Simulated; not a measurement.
An input:

Input:
```yaml
crystal:
  lattice:
    - [0.0, 2.025, 2.025]
    - [2.025, 0.0, 2.025]
    - [2.025, 2.025, 0.0]
  atoms:
    - { symbol: Al, position: [0.0, 0.0, 0.0] }
kpoints:
  mp_grid: { grid: [14, 14, 14] }
hamiltonian:
  xc: r2scan
  dispersion: d4
  pseudopotentials: { kind: paw }
scf:
  occupations: { method: gaussian, width: 0.1 }
relax:
  f_tol: 0.02
  max_steps: 150
  cell: {}
output: { eigenvalues: true }
```

Q: How many symmetry operations and irreducible k-points will the run report?

A: 48 operations, 104 of 2744 k-points.

Q: With a cutoff of 500 eV, how many plane waves at Γ?

A: 411.

It took very roughly 11 core-seconds on shared server cores.

Space group Fm-3m (fcc (Cu type)). Symmetry was held in the r²SCAN+D4 relaxation. The pairwise dispersion correction was not fitted to metals.

Potentials: the later of the program's two PAW sets.

The program is a plane-wave DFT code.
